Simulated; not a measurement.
RhPb (CsCl type, Pm-3m), DFT-PBEsol with PAW potentials, all energies at zero smearing, with the estimated change up to a 700 eV cutoff added, with one set of potentials and settings (totals compare only within such a set). Cell of 2 atoms (1 Pb, 1 Rh): -18095.720 eV.

```
element             reference phase  E (eV/atom)
-------  --------------------------  -----------
Pb       Fm-3m, 1 atoms in the cell  -11757.1693
Rh       Fm-3m, 1 atoms in the cell   -6338.7923
```

Formation energy per atom, worked out: (-18095.720 − 1×(-11757.1693) − 1×(-6338.7923))/2 = 0.121 eV/atom (12 kJ per mol of atoms), at 0 K, without zero-point energy or fitted corrections.

A made-up cell: these elements were put on the sites of a structure type; neither database checked (COD, Materials Project) lists it. COD files the formula under space group No. 191, so this cell is another polymorph or a model. Its standing as an ambient phase is unchecked. Symmetry was held in the PBEsol relaxation; of distortions, only those at the zone centre were tested. The run is not spin-polarised. The references are the lowest solids computed at this level, not always the standard phases. Scalar-relativistic: spin–orbit coupling is off unless named, which matters more the heavier the elements.

Potentials: the earlier of the program's two PAW sets. The files were generated under PBE; for other functionals the program regenerates the frozen cores, and for LDA and PBEsol the local potential too.
